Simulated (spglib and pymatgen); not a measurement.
GaAsO₄: one structure

Space group P3₁21 (No. 152); a = b = 4.986 Å, c = 11.463 Å, α = β = 90.00°, γ = 120.00°

```json
[
 {"atom": "Ga", "site": "3a", "symmetry": ".2.", "x": "0.5515", "y": "0.5515", "z": "0.0000"},
 {"atom": "As", "site": "3b", "symmetry": ".2.", "x": "0.5533", "y": "0.5533", "z": "0.5000"},
 {"atom": "O", "site": "6c", "symmetry": "1", "x": "0.2990", "y": "0.3952", "z": "0.1290"},
 {"atom": "O", "site": "6c", "symmetry": "1", "x": "0.0754", "y": "0.6793", "z": "0.2843"}
]
```

**Question.** Treat the ions as point charges Ga +3, As +5, O -2: what are the Madelung potentials and the lattice sum per formula unit?

**Answer.** Ewald energy -299.18 eV per GaAsO4 (-28867 kJ/mol). Potentials: Ga (3a) -34.79 V, As (3b) -53.77 V, O (6c at 0.299, 0.395, 0.129) 28.09 V, O (6c at 0.075, 0.679, 0.284) 28.20 V (zero of potential: the cell average). This is the point-charge term alone, without repulsion, polarisation or covalency.

Structure: Materials Project mp-3996, relaxed with DFT. (spglib and pymatgen; tolerance 0.01 Å.)
